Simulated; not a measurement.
Total density of states per atom from PBEsol in a plane-wave PAW code, in 0.25 eV bins, energy from the valence-band maximum:

| E (eV) | states/eV/atom |
|---|---|
| -7.58 | 0.00 |
| -7.33 | 0.29 |
| -7.08 | 1.16 |
| -6.83 | 0.92 |
| -6.58 | 0.74 |
| -6.33 | 1.31 |
| -6.08 | 1.67 |
| -5.83 | 1.59 |
| -5.58 | 1.52 |
| -5.33 | 1.49 |
| -5.08 | 1.23 |
| -4.83 | 1.20 |
| -4.58 | 1.17 |
| -4.33 | 1.72 |
| -4.08 | 0.00 |
| -3.83 | 0.00 |
| -3.58 | 0.00 |
| -3.33 | 0.00 |
| -3.08 | 0.00 |
| -2.83 | 0.00 |
| -2.58 | 0.00 |
| -2.33 | 0.00 |
| -2.08 | 0.00 |
| -1.83 | 0.00 |
| -1.58 | 0.68 |
| -1.33 | 3.32 |
| -1.08 | 0.00 |
| -0.83 | 0.00 |
| -0.58 | 0.55 |
| -0.33 | 1.03 |
| -0.08 | 1.08 |
| 0.17 | 0.00 |
| 0.42 | 0.00 |
| 0.67 | 0.00 |
| 0.92 | 0.00 |
| 1.17 | 0.00 |
| 1.42 | 0.00 |
| 1.67 | 0.00 |
| 1.92 | 0.00 |
| 2.17 | 0.01 |
| 2.42 | 0.03 |
| 2.67 | 1.28 |
| 2.92 | 2.75 |
| 3.17 | 0.11 |
| 3.42 | 0.48 |
| 3.67 | 0.99 |
| 3.92 | 1.17 |
| 4.17 | 0.14 |
| 4.42 | 0.10 |
| 4.67 | 0.10 |
| 4.92 | 0.11 |
| 5.17 | 0.13 |
| 5.42 | 0.14 |
| 5.67 | 0.14 |
| 5.92 | 0.16 |
| 6.17 | 0.14 |
| 6.42 | 0.15 |
| 6.67 | 0.23 |
| 6.92 | 0.22 |

Task: Pick the material that matches.
A. MgF2, rutile
B. CaF2, Pnma (Ca on 4c, F on 4c, F on 4c)
C. MnF2, Pbcn (Mn on 4c, F on 8d)
D. BeF2, P3_121 (Be on 3a, F on 6c)

Result: C, MnF2, Pbcn (Mn on 4c, F on 8d). Top 1 eV of the valence band: Mn 3d 81 %, F 2p 16 %. Bottom 1 eV of the conduction band: Mn 3d 93 %. Projections are on Löwdin-orthogonalised atomic valence shells; empty p or d shells of many metals are not among them.

The workflow started from a Materials Project entry (that database holds measured and hypothetical structures alike); the Crystallography Open Database copy checked does not list it. COD files the formula under space group No. 136. Its standing as an ambient phase is unchecked. Symmetry was held in the PBEsol relaxation, as lowered by the spin order; its stability against distortions is not shown here. Spin order of the final state: antiferromagnetic, chosen from 4 collinear starts compared on coarse meshes (ties went to the first, and starts can fall back to one state), not a proven ground state. No Hubbard U is applied.

Potentials: the earlier of the program's two PAW sets. The files were generated under PBE; for other functionals the program regenerates the frozen cores, and for LDA and PBEsol the local potential too.
